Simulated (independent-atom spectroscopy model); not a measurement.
Calculated for a thin film: kinematic factor at the mean atomic weight, Rutherford cross section in the laboratory frame with L'Ecuyer screening, area = atoms × cross section. Energy loss, isotope splitting and nuclear resonances are left out, resolution is ideal, and atoms about as light as the ion give no peak. Conditions: 1 MeV ⁴He ions, scattering angle 120°.

Q: Which composition gives this spectrum?

```
energy (keV)  relative intensity
         590                10.2
         859               100.0
         893                91.1
```

In this model the signal per atom, relative to the largest, is 0.0561 for the peak at 590, 0.549 for the peak at 859, 1.00 for the peak at 893.

A. Na₂PdSe
B. Na₂Pd₃Se₃
C. Na₂PdSe₂
D. Na₂Pd₂Se

A: C. Assignments: 590 Na, 859 Se, 893 Pd. Intensity over signal per atom gives Na 10.2/0.0561 ≈ 180, Se 100.0/0.549 ≈ 180, Pd 91.1/1.00 ≈ 91, in the ratio 2 : 2 : 1.
